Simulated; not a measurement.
**Question.** BaTiO$_{3}$ in space group Amm2 (No. 38; Ba on 2a, Ti on 2b, O on 2a, O on 4e) is relaxed with the unnamed program at the PBE level (PAW). What lattice parameters of the conventional cell result?

**Answer.** a = 3.972 Å, b = 5.782 Å, c = 5.832 Å.

**Question.** Give the free coordinates with the occupied sites.

**Answer.** In one choice of origin and axes:

```
atom  site  symmetry       x       y       z
----  ----  --------  ------  ------  ------
Ba      2a       mm2  0.0000  0.0000  0.9871
Ti      2b       mm2  0.5000  0.5000  0.9709
O       2a       mm2  0.0000  0.0000  0.5114
O       4e       m..  0.5000  0.2416  0.2639
```

**Question.** Is it a metal or does it have a gap at this level?

**Answer.** A gap of 2.39 eV, indirect.

This is a known low-temperature phase of the composition, computed here at zero pressure and temperature. The cell was relaxed with PBE under the symmetry of its start; whether a distortion lowers the energy is not shown. The run is not spin-polarised. Spin–orbit coupling is left out wherever it is not named.

Potentials: the later of the program's two PAW sets.
